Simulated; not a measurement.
## CmSi2 (ThSi2-type structure)

Method: PBE+U (U_eff = 2 eV on Cm 5f), scalar-relativistic; collinear spin; PAW, 420 eV, 8×8×8 k-mesh, Gaussian smearing of 0.05 eV; PAW files: the program's generated set soft_2.

```xyz
6
Lattice="-2.0311 2.0311 7.1919 2.0311 -2.0311 7.1919 2.0311 2.0311 -7.1919" Properties=species:S:1:pos:R:3 pbc="T T T"
Cm    0.0000    0.0000    0.0000
Cm    0.0000    2.0311    3.5959
Si    0.0000    0.0000    5.9968
Si    2.0311    0.0000    2.4009
Si    2.0311    0.0000    4.7910
Si    0.0000    0.0000    8.3870
```

The start was a prototype's sites filled with these elements; the Crystallography Open Database holds the compound in this structure.

Magnetic state: antiferromagnetic, site spin moments Cm 6.81, -6.81 μB.

At this volume the pressure is -0.12 GPa; it isn't quite the equilibrium of this level of theory.

Path: Γ–X–P–N–Γ–M–S | S0–Γ | X–R | G–M, with Γ = (0.000, 0.000, 0.000), X = (0.000, 0.000, 0.500), P = (0.250, 0.250, 0.250), N = (0.000, 0.500, 0.000), M = (0.500, 0.500, -0.500), S = (0.270, 0.730, -0.270), S0 = (-0.270, 0.270, 0.270), R = (-0.040, 0.040, 0.500), G = (0.500, 0.500, -0.040) in reciprocal vectors of the calculation's cell.

Task: Is it a metal or an insulator, and if it has a gap, where are the band edges on this path?

Result: A metal: bands cross the Fermi level.

Bands as a text map, energy in eV from the Fermi level (dashes), each leg drawn with the same width, + spin up, o spin down, # both:
```
  2.86 | ##   ############   ## ####    ## ###  ##  ## #### ######### #######
  2.57 |#  ##  ###        # # ################## ###  # # ############ ######
  2.29 |###  ##          # ############  ############  #####            # ###
  2.00 |##### ############################ ##################################
  1.71 |  ##########################    ################### #################
  1.43 |#### #     #################################### ####          #######
  1.14 |    # #####      # #########  #   ####  #   #  ###  #################
  0.86 |### ###           # ## #   #######  ######## #######           ## ## 
  0.57 | # #   ########   ##    ###     #####  ###  #  ##   ############   ##
  0.29 |   ##          ###       #     ##   #        ###                 ##  
  0.00 |--##--##########----#---#-#---##-----#----###-#-----###########---#--
 -0.29 |#### #          ##   ###    ###      ##      #   # #                 
 -0.57 | ## #             ##### #### #           ######  ##                  
 -0.86 |####                    #####        ####   # ######                 
 -1.14 |   ##                ###     #          # ##   #                  #  
 -1.43 |                    #   ##    #          #     ##                ##  
 -1.71 | #  ##             #####  #    ##   #   # ##                    #  # 
 -2.00 |#               ### ################ ###    ########           #   ##
 -2.29 |#### ###############       ###########            #############    ##
 -2.57 | #  ##############                  #   #    #   #  #########    ##  
 -2.86 |  ##                      #          ##  ########               ##   
 -3.14 |##  #          #        ## #################     ###          ###   #
 -3.43 |# #    ########        #### ##      #  ##     ### ##############   # 
 -3.71 | # # #         #  ##### #  #  #          ##### #                  #  
 -4.00 |  ######################  #    ################ ##  #################
 -4.29 |#####################################################################
 -4.57 |## #  ###################  #####    ##         #  ############## ### 
 -4.86 |  # ##           ######   #     #             #  #              ##   
        Γ      X      P      N      Γ      M      SS       ΓX      RG       M
```

Scalar-relativistic only: spin–orbit splittings of the heavy atoms' levels are missing. The run wasn't fully tested for a lower electronic state. Site moments are of spin, integrated over atomic spheres. The relaxed cell is 10 % larger in volume than the cell of this structure in the Crystallography Open Database (17.96 Å³/atom, 1983).

Cost: a run of the calculation behind this (6 atoms in its input, 2 SCF iterations) took 3.9 min on 4 threads of Arm Neoverse N1, with a peak memory of 1.9 GiB. Launch command: `dft run input.yaml --threads 4 --pin off --max-ram 6144MiB --backend cpu --events-out ev --progress --plain --runs-dir out`. The host was shared, so the time is rough. The program was a development build.
